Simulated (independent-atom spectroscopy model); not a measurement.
La₆Mg₂₃C: ion backscattering

Material: La₆Mg₂₃C, density 3.057 g/cm³ (from a DFT-relaxed cell). Calculated for a thin film: kinematic factor at the mean atomic weight, Rutherford cross section in the laboratory frame with L'Ecuyer screening, area = atoms × cross section. Energy loss, isotope splitting and nuclear resonances are left out, resolution is ideal, and atoms about as light as the ion give no peak.

Input settings:

```yaml
task: "rbs"
elements: ["La", "Mg", "C"]
counts: [6, 23, 1]
density: 3.057   # g/cm^3
ion: "He"
ion_energy: 1.5   # MeV
scattering_angle: 150   # deg
```

Conditions: 1.5 MeV ⁴He ions, scattering angle 150°.

```tsv
energy (keV)	assignment	relative intensity	kinematic factor	cross section (b/sr)
410	C	0.15	0.2736	0.0774
806	Mg	16.4	0.5376	0.363
1347	La	100.0	0.8980	8.46
```

Q: How do the shares of the listed intensity compare with the atomic fractions?

A: La: 85.8 % of the intensity, 20.0 % of the atoms; Mg: 14.1 % of the intensity, 76.7 % of the atoms; C: 0.1 % of the intensity, 3.3 % of the atoms. The Rutherford cross section grows roughly as Z².
